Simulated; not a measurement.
Phonons of a relaxed structure of W by density-functional perturbation theory (low response-accuracy setting, no LO–TO term) at Γ and zone-boundary points with q components 0 or ½ of the primitive reciprocal vectors. Calculation: r2SCAN (plane waves to 500 eV, PAW, scalar-relativistic). Γ-centred k-mesh 22×22×22, Fermi–Dirac smearing 0.05 eV. The values are rounded to 5 cm⁻¹; in metals and narrow-gap cells they move by 10 % and more with mesh and smearing.

```
W
1.0
   -1.58492     1.58492     1.58492
    1.58492    -1.58492     1.58492
    1.58492     1.58492    -1.58492
W
1
Direct
  0.00000   0.00000   0.00000
```

Space group Im-3m (No. 229), bcc (W type).

```csv
q,wavenumbers (cm⁻¹; i marks imaginary)
Γ,0 (×3)
"N (½, 0, 0)","120, 155, 225"
"H (½, ½, ½)",175 (×3)
```

No instability shows at these points (nothing beyond 15i cm⁻¹, the threshold used here). Other wavevectors were not sampled, so this does not prove stability.

No spin polarisation in the result.
